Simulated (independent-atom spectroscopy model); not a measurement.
Simulated: specular X-ray reflectivity by Parratt recursion with Névot-Croce roughness and Henke factors; no beam divergence or background; θ is the grazing angle of incidence, not 2θ. Photon energy 8047.8 eV (λ = 1.5406 Å).

**Question.** A film of BN lies on GaN (density 6.15 g/cm³, roughness 0.64 nm). What thickness, density and surface roughness give this curve?

(θ (°), log₁₀ R): (0.100, 0.00), (0.150, 0.00), (0.200, -0.01), (0.250, -0.01), (0.300, -0.05), (0.350, -0.74), (0.400, -1.32), (0.450, -1.53), (0.500, -1.73), (0.550, -1.97), (0.600, -2.27), (0.650, -2.67), (0.700, -3.16), (0.750, -3.57), (0.800, -3.50), (0.850, -3.33), (0.900, -3.27), (0.950, -3.30), (1.000, -3.42), (1.050, -3.62), (1.100, -3.91), (1.150, -4.30), (1.200, -4.72), (1.250, -4.79), (1.300, -4.60), (1.350, -4.47), (1.400, -4.45), (1.450, -4.52), (1.500, -4.66), (1.550, -4.89), (1.600, -5.20), (1.650, -5.58), (1.700, -5.83), (1.750, -5.76), (1.800, -5.62), (1.850, -5.57), (1.900, -5.60), (1.950, -5.70), (2.000, -5.88), (2.050, -6.14)

**Answer.** The curve was made with thickness 9.19 nm, density 2.01 g/cm³ and roughness 0.72 nm. In a fit the fringe spacing fixes the thickness, the fringe contrast the density (the film is lighter than the substrate, whose critical angle can dominate), and the decay at high angle the roughness. Three successive clear minima on this grid, from 0.75° to 1.7°, give λ/(2Δsin θ) ≈ 9.3 nm without a refraction correction.
